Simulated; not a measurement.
Si2Mo (MoSi2 or CaC2 type), relaxed with PBE (plane waves, PAW): a = b = 3.217 Å, c = 7.873 Å, α = β = γ = 90.00°.

```
Property              Value
--------------------  -----
ΔH_f (eV/atom)        -0.49
B₀ by P(V) fit (GPa)    204
```

Problem. The same phase is relaxed and computed with r²SCAN in the same code. What are the cell and these values now?

Solution. a = 3.202 Å, b = 3.202 Å, c = 7.820 Å, α = 90.00°, β = 90.00°, γ = 90.00°.

- ΔH_f (eV/atom): -0.47
- B₀ by P(V) fit (GPa): 217

All cells were relaxed under the symmetry of their starts (and spin orders); stability against distortions was not tested throughout. Named crystals with no word on spin ran without spin polarisation. Spin–orbit coupling is left out wherever it is not named.

Potentials: the earlier of the program's two PAW sets. The files were generated under PBE; for other functionals the program regenerates the frozen cores, and for LDA and PBEsol the local potential too.

The program is a plane-wave DFT code.

Formation energies count from the lowest solids of the elements computed at the same level, not from gases.
